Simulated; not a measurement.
Relaxed-ion elastic tensor of K$_{2}$PdBr$_{4}$ in space group P4/mmm (No. 123; K on 2e, Pd on 1a, Br on 4j) in GPa (Voigt order), the unnamed program at the PBEsol level (PAW); density 3.62 g/cm³, 33.07 Å³ per atom.

```
27.0   4.7   6.4   0.0   0.0   0.0
 4.7  27.0   6.4   0.0   0.0   0.0
 6.4   6.4  20.3   0.0   0.0   0.0
 0.0   0.0   0.0   6.0   0.0   0.0
 0.0   0.0   0.0   0.0   6.0   0.0
 0.0   0.0   0.0   0.0   0.0   5.2
```

Problem. Is the crystal mechanically stable?

Solution. Yes: the smallest eigenvalue of C is 5.2 GPa.

Problem. Work out the Voigt, Reuss and Hill averages.

Solution. K_V = 12.2, K_R = 12.0, K_H = 12.1; G_V = 7.2, G_R = 6.7, G_H = 7.0 GPa.

Problem. Give Young's modulus, Poisson's ratio, Pugh's ratio and the universal anisotropy index.

Solution. E = 9KG/(3K + G) = 17.6 GPa; ν = 0.26; K/G = 1.73 (near the Pugh limit of 1.75, no verdict); A_U = 5G_V/G_R + K_V/K_R − 6 = 0.39.

Problem. Estimate the sound speeds and the Debye temperature.

Solution. v_l = √((K + 4G/3)/ρ) = 2430 m/s, v_t = √(G/ρ) = 1390 m/s, mean 1540 m/s; Θ = (h/k)(3n/4πV)^(1/3) v_m = 143 K.

Problem. Solve the Christoffel equation for the three sound speeds along x, y, z.

Solution. Eigenvalues of C_ijkl n_j n_l equal ρv². In km/s, slowest first: x 1.20, 1.29, 2.73; y 1.20, 1.29, 2.73; z 1.29, 1.29, 2.37.

Problem. How much does each axis shrink under pressure?

Solution. Linear compressibilities β_i = Σ_j S_ij (j = 1 to 3): x 25, y 25, z 34 per TPa.

The first step of the workflow began from a Materials Project structure, measured or hypothetical; the Crystallography Open Database files this formula in space group No. 123, but the cells were not matched. Its standing as an ambient phase is unchecked. The cell was relaxed with PBEsol under the symmetry of its start; its stability against distortions is not shown here. The run is not spin-polarised.

Potentials: the later of the program's two PAW sets.
